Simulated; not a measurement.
Relaxed PbS (rock salt):

```
CELL_PARAMETERS angstrom
      0.00000     6.00905     6.00905
      3.00453     3.00453     6.00905
      3.00453     3.00453     0.00000
ATOMIC_POSITIONS crystal
  Pb 0.00000 0.00000 0.00000
  Pb 0.50000 0.00000 0.00000
  S  0.00000 0.50000 0.50000
  S  0.50000 0.50000 0.50000
```

A phonon eigenvector at X = (0.5, 0.5, 0.0) is frozen into this cell: atom i moves by Q times the vector below, so Q is the largest atomic displacement, in Å. The cell is held. It is one choice among 2 degenerate patterns. (q is in reciprocal vectors of the primitive cell; the cell shown is doubled to hold the pattern.)

| atom | x | y | z |
|---|---|---|---|
| Pb1 | 0.000 | -1.000 | 0.000 |
| Pb2 | 0.000 | 1.000 | 0.000 |
| S3 | 0.000 | -0.087 | 0.000 |
| S4 | 0.000 | 0.087 | 0.000 |

Calculation: PBE (plane waves to 420 eV, PAW, scalar-relativistic). k mesh 10×10×10 (Γ-centred), Fermi-Dirac smearing 0.05 eV. The energy includes the smearing's −TS. PbS was relaxed with its symmetry unable to fall. Spin-orbit coupling is left out, though Pb is heavy. The relaxation of PbS began in Pnma and ended in this group. The zero of ΔE is the undisplaced structure.

The scan covers Q from -0.180 to 0.180 Å in 13 points.

Task: Which space group does the distorted structure have?

Result: Cmcm (No. 63), lowered from Fm-3m.

Task: What is the energy change at Q = 0.180 Å?

Result: 40.8 meV/cell.

Task: What harmonic wavenumber does the curvature at Q = 0 give?

Result: 36 cm⁻¹.

(A displaced cell: forces are minus the slopes of the energy, force constants its curvatures, and phonons follow from these.)
